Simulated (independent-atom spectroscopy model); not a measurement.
## X-ray reflectivity of Au / SiO₂

Calculated: specular X-ray reflectivity by Parratt recursion with Névot-Croce roughness and Henke factors; no beam divergence or background; θ is the grazing angle of incidence, not 2θ. Photon energy 6930.3 eV; layers from the top.

```
layer  density (g/cm³)  thickness (nm)  roughness of its top (nm)
   Au            17.08            8.45                       0.63
 SiO₂              2.2       substrate                       0.39
```

(θ (°), log₁₀ R): (0.100, -0.02), (0.150, -0.03), (0.200, -0.04), (0.250, -0.06), (0.300, -0.07), (0.350, -0.09), (0.400, -0.12), (0.450, -0.15), (0.500, -0.19), (0.550, -0.26), (0.600, -0.35), (0.650, -0.50), (0.700, -0.74), (0.750, -1.10), (0.800, -1.65), (0.850, -2.44), (0.900, -2.27), (0.950, -1.91), (1.000, -1.77), (1.050, -1.76), (1.100, -1.83), (1.150, -1.99), (1.200, -2.23), (1.250, -2.59), (1.300, -3.18), (1.350, -4.74), (1.400, -3.68), (1.450, -3.12), (1.500, -2.89), (1.550, -2.79), (1.600, -2.79), (1.650, -2.86), (1.700, -3.00), (1.750, -3.21), (1.800, -3.52), (1.850, -3.98), (1.900, -4.69), (1.950, -4.59), (2.000, -4.10), (2.050, -3.84), (2.100, -3.72), (2.150, -3.69), (2.200, -3.72), (2.250, -3.81), (2.300, -3.96), (2.350, -4.17), (2.400, -4.44), (2.450, -4.76), (2.500, -4.96), (2.550, -4.88), (2.600, -4.71), (2.650, -4.59), (2.700, -4.53), (2.750, -4.53), (2.800, -4.58), (2.850, -4.67), (2.900, -4.80), (2.950, -4.97), (3.000, -5.15), (3.050, -5.31)

The reflectivity stays below one half from 0.6° on. Away from its ends the grid shows 4 minima deeper than 0.02 in log₁₀ R, and log₁₀ R is -5.3 at 3.05°.
